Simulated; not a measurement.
**Nb$_{2}$O$_{5}$: computed property card**

Nb2O5:
```yaml
crystal:
  lattice:
    - [6.39587, 2.44680, 0.00000]
    - [-6.39587, 2.44680, 0.00000]
    - [-1.40465, 0.00000, 5.40051]
  atoms:
    - { symbol: Nb, position: [0.10201, 0.38260, 0.24941] }
    - { symbol: Nb, position: [0.89799, 0.61740, 0.75059] }
    - { symbol: Nb, position: [0.38260, 0.10201, 0.25059] }
    - { symbol: Nb, position: [0.61740, 0.89799, 0.74941] }
    - { symbol: O, position: [0.13553, 0.72456, 0.12802] }
    - { symbol: O, position: [0.86447, 0.27544, 0.87198] }
    - { symbol: O, position: [0.72456, 0.13553, 0.37198] }
    - { symbol: O, position: [0.27544, 0.86447, 0.62802] }
    - { symbol: O, position: [0.89413, 0.89413, 0.75000] }
    - { symbol: O, position: [0.10587, 0.10587, 0.25000] }
    - { symbol: O, position: [0.55506, 0.33535, 0.97323] }
    - { symbol: O, position: [0.44494, 0.66465, 0.02677] }
    - { symbol: O, position: [0.33535, 0.55506, 0.52677] }
    - { symbol: O, position: [0.66465, 0.44494, 0.47323] }
```

Space group C2/c (No. 15); conventional cell a = 12.792 Å, b = 4.894 Å, c = 5.580 Å, α = 90.00°, β = 104.58°, γ = 90.00°.

Method: r²SCAN in a plane-wave PAW code. Structure relaxed to zero pressure with the same functional. Other levels are named where they apply.

**Cell and energy**

```json
{
 "volume_per_atom": "12.07 Å³",
 "density": "5.22 g/cm³",
 "Formation energy from the elements (no fitted shifts)": "-2.86 eV/atom"
}
```

**Electronic structure**

```json
{
 "band_gap": "3.06 eV (indirect)",
 "valence_band_maximum": "off the standard path, at k = (-0.115, 0.115, 0.062) in fractions of the reciprocal vectors",
 "conduction_band_minimum": "off the standard path, at k = (0.385, -0.385, -0.359) in fractions of the reciprocal vectors",
 "smallest_direct_gap_on_the_standard_path": "3.22 eV",
 "electron_effective_mass": "0.61, 2.4, 3.0 mₑ (principal values)",
 "Electron effective mass with spin–orbit coupling": "0.61, 2.4, 3.0 mₑ (principal values)",
 "hole_effective_mass": "1.9, 3.9, 4.4 mₑ (principal values)",
 "Hole effective mass with spin–orbit coupling": "1.9, 3.9, 4.4 mₑ (principal values)",
 "HSE06 gap on the r²SCAN cell": "4.07 eV",
 "Gap with spin–orbit coupling": "3.06 eV"
}
```

**Mechanics**

```json
{
  "Bulk modulus (Birch–Murnaghan fit)": "111 GPa",
  "Pressure derivative B′": "3.4",
  "Elastic constants (relaxed ions, GPa)": "C11 = 300, C22 = 208, C33 = 173, C12 = 97.7, C13 = 81.6, C23 = 78.1, C44 = 86.3, C55 = 51.5, C66 = 54.8, C15 = -28.9, C25 = -21.9, C35 = -30.8, C46 = -10.1",
  "mechanical_stability": "stable (all eigenvalues of C positive)",
  "hill_bulk_and_shear_moduli": "122 and 63.4 GPa",
  "Young's modulus": "162 GPa",
  "Poisson's ratio": "0.28",
  "debye_temperature_from_the_elastic_constants": "504 K"
}
```

**Charges**

```json
{
  "bader_charges": "Nb +2.88, O -1.24 to -1.08 e"
}
```

The first step of the workflow began from a Materials Project structure, measured or hypothetical; the Crystallography Open Database files this formula in space group No. 15, but the cells were not matched. Its standing as an ambient phase is unchecked. The r²SCAN relaxation kept the symmetry of its start; whether a distortion lowers the energy is not shown. No spin polarisation was allowed. The references are the lowest solids computed at this level, not always the standard phases (solids in place of the gases). Spin–orbit coupling is left out wherever it is not named.

Potentials: the earlier of the program's two PAW sets. The files were generated under PBE; for other functionals the program regenerates the frozen cores, and for LDA and PBEsol the local potential too.
